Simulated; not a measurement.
A run. Input:

Input:
```yaml
crystal:
  lattice:
    - [-1.9259641742, 1.9259641742, 4.3175537162]
    - [1.9259641742, -1.9259641742, 4.3175537162]
    - [1.9259641742, 1.9259641742, -4.3175537162]
  atoms:
    - { symbol: Al, position: [0.5, 0.5, 0.0] }
    - { symbol: Al, position: [0.75, 0.25, 0.5] }
    - { symbol: Al, position: [0.25, 0.75, 0.5] }
    - { symbol: Nb, position: [0.0, 0.0, 0.0] }
kpoints:
  mp_grid: { grid: [15, 15, 15] }
basis: { xc_grid: 2 }
hamiltonian:
  xc: pbe
  pseudopotentials: { kind: paw }
scf:
  occupations: { method: gaussian, width: 0.1 }
checkpoint: { read: metal.run }
output: { bader: true, populations: true }
```

Output (shortened):

```
Pseudopotential: Al, paw, valence charge 3
Pseudopotential: Nb, paw, valence charge 13
Functional definition: PBE
Crystal: 4 atoms, lattice volume = 64.061 Å³
Basis set: ecut = 420 eV, 1299 PW (Γ), exchange–correlation on 72×72×72 points (8 copies of the dense FFT grid, shifted against one another)
Bands: 19, of which v1, the nominal top of the filled ones, is band 11 counted from 1 (10 counted from 0)
Symmetry: 16 space group operations
Space group: I4/mmm (ITA 139), of the structure as read, at distance tolerance 4.0e-5 Å
k-points: 288 of 3375
Stability of the state it starts from, as read at its close in the unpolarized treatment …
iter 1 solved again at ethr=1.47e-7 eV; its pass at ethr=3.10e-3 eV (dr2=3.23e-5 eV) is discarded
SCF iter   1: F=—  HF=-6166.484132 eV  |F-HF|=—  |Δ(HF+E_count)|=         —  Δρ=4.05e-7  dr2=1.01e-10  ethr=1.47e-7  ⟨swp⟩=2.1  Hψ=43511  notcnv=0
preconditioner: auto → Kerker (q_TF=auto, 2.283 Å⁻¹)
SCF iter   2: F=-6166.484132 eV  HF=-6166.484132 eV  |F-HF|=2.18e-11  |Δ(HF+E_count)|=   1.02e-8  Δρ=3.20e-7  dr2=5.59e-11  ethr=1.00e-12  ⟨swp⟩=6.0  Hψ=23863  notcnv=0
SCF 1 converged in 2 iterations: F = -6166.484132 eV  dr2 = 5.59e-11
SCF converged after 2 iterations
Free energy (F): -6166.484132 eV
Harris-Foulkes:  -6166.484132 eV  (|F-HF|=2.18e-11)
Internal energy: -6166.481086 eV  (E = F + TS)
E sigma→0 (E₀):  -6166.482609 eV
Entropy (-TS):   -0.003046 eV (-0.762 meV/atom)
Fermi energy:    11.169087 eV
--- Per-component energies (eV) ---
  E_band       = -99.116310
  E_kinetic    = 465.393860
  E_local      = -1121.859725  (includes V_loc(G=0)·N_el)
  E_nonlocal   = 151.595059
  E_hartree    = 413.147621
  E_xc         = -296.021093
  E_vxc        = -301.551972  (∫ρ·V_xc dr)
  E_paw        = -4476.154179  (= ΣΔE_a)
  E_vpaw       = -118.988948  (= ΣTr[D̂ρ^β])
  E_aug_tail   = 0.000001  (compensation charges beyond the density's cutoff)
  E_ewald      = -1302.582628
  E_smearing   = -0.003046  (= −TS)
  E_closure    = 0.000000  (closes the sum)
  Σ components = -6166.484132   (vs F -6166.484132, Δ=0.00e0)
  [band-id]    e_kinetic+e_local+e_nonlocal+2·e_hartree+e_vxc+e_vpaw+e_augmentation_tail = -99.116485   (vs E_band -99.116310, Δ=-1.75e-4)
--- Band table (eV; the first three rows and the last of 288) ---
  k-point 0: bands = ["-43.3663", "-19.5411", "-19.5411", "-19.3911", "0.8536", "7.4045", "8.3907", "8.5674", "9.1335", "9.1335", "11.2444", "12.7870", "12.7870", "12.9951", "13.4280", "15.5683", "15.5683", "15.7314", "17.3931"]
  k-point 1: bands = ["-43.3661", "-19.5439", "-19.5434", "-19.3907", "0.9507", "7.4923", "8.1503", "8.5441", "8.8579", "9.4035", "10.8069", "12.8853", "12.9266", "13.2136", "13.3556", "15.6223", "15.6731", "15.9546", "17.7347"]
  k-point 2: bands = ["-43.3654", "-19.5517", "-19.5501", "-19.3895", "1.2381", "7.7409", "7.7954", "8.2555", "8.4919", "9.7908", "9.9143", "12.8975", "13.1210", "13.1383", "14.1133", "15.4682", "15.8808", "16.8143", "16.8674"]
  k-point 287: bands = ["-43.3661", "-19.5445", "-19.5415", "-19.3985", "2.6588", "3.2916", "7.9205", "9.6518", "10.0189", "10.6644", "11.0316", "11.1081", "11.4821", "14.3702", "16.2024", "16.5297", "16.7828", "16.9364", "16.9613"]
--- Löwdin populations: 4 sites ---
  site symbol       q [e]
     0     Al      2.8271
     1     Al      2.9467
     2     Al      2.9467
     3     Nb     13.1489
  spilling = 0.005936 (of n_electrons = 22.000000)
--- Bader charges: 4 sites ---
  site symbol  charge [e]  shift [e]
     0     Al      0.2455     0.0056
     1     Al      0.1142     0.0001
     2     Al      0.1142     0.0001
     3     Nb     -0.4738     0.0054
  shift: an alarm, by how much a part of what the PAW files miss would move the charge. Where it is large, compare
  with a run on PAW files of another source; a small one proves nothing
  estimated error of the sums over rays = 9.8e-4 e
```

Cost: about 80 core-seconds (a rough figure) on shared cores.

The first step of the workflow began from a Materials Project structure, measured or hypothetical; the Crystallography Open Database copy checked does not list it. With Al and Nb taken as one species the cell has the higher symmetry I4/mmm, so it may be an ordered model of a mixed-site phase. Whether it is the stable phase at ambient conditions was not checked. Symmetry was held in the PBE relaxation; of distortions, only those at the zone centre were tested. The run is not spin-polarised. Spin–orbit coupling is left out wherever it is not named.

Potentials: the later of the program's two PAW sets.

The program is a plane-wave DFT code.
